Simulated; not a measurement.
The relaxed structure here is a generated cell of GeMo: the first start was made by placing the elements on the sites of a structure type, and the end was not matched to a known phase here, so it may be hypothetical.

The end point of a relaxation of GeMo. Level of theory: r2SCAN (plane waves to 500 eV, PAW, scalar-relativistic).

```
CELL_PARAMETERS angstrom
      6.01163     0.00000     0.00000
      0.00000     3.24952     0.00000
      0.00000     0.00000     6.59784
ATOMIC_POSITIONS crystal
  Mo 0.00673 0.25000 0.17168
  Mo 0.50673 0.25000 0.32832
  Mo 0.99327 0.75000 0.82832
  Mo 0.49327 0.75000 0.67168
  Ge 0.16973 0.25000 0.56235
  Ge 0.66973 0.25000 0.93765
  Ge 0.83027 0.75000 0.43765
  Ge 0.33027 0.75000 0.06235
```

Determine the symmetry and give the standard cell with its independent sites.

Space group Pnma (No. 62); a = 6.0116 Å, b = 3.2495 Å, c = 6.5978 Å, α = 90.00°, β = 90.00°, γ = 90.00°

```tsv
atom	site	symmetry	x	y	z
Mo	4c	.m.	0.0067	0.2500	0.1717
Ge	4c	.m.	0.1697	0.2500	0.5624
```

This is the AFLOW prototype AB_oP8_62_c_c (B31, as in MnP).

Give the shortest distances between elements (the closest pairs, up to four, under 3.6 Å).

Ge–Mo 2.55 Å; Ge–Ge 2.74 Å; Mo–Mo 2.79 Å.

```yaml
volume_per_atom: 16.11 Å³
band_gap: zero (metallic)
Density of states at the Fermi level: about 0.24 states/eV/atom (0.05 eV Fermi–Dirac broadening, 8×14×7 k-mesh)
```

No spin polarisation in the result.

The run could not lose the symmetry of its start; a randomly shaken copy of 8 atoms returns to this structure.
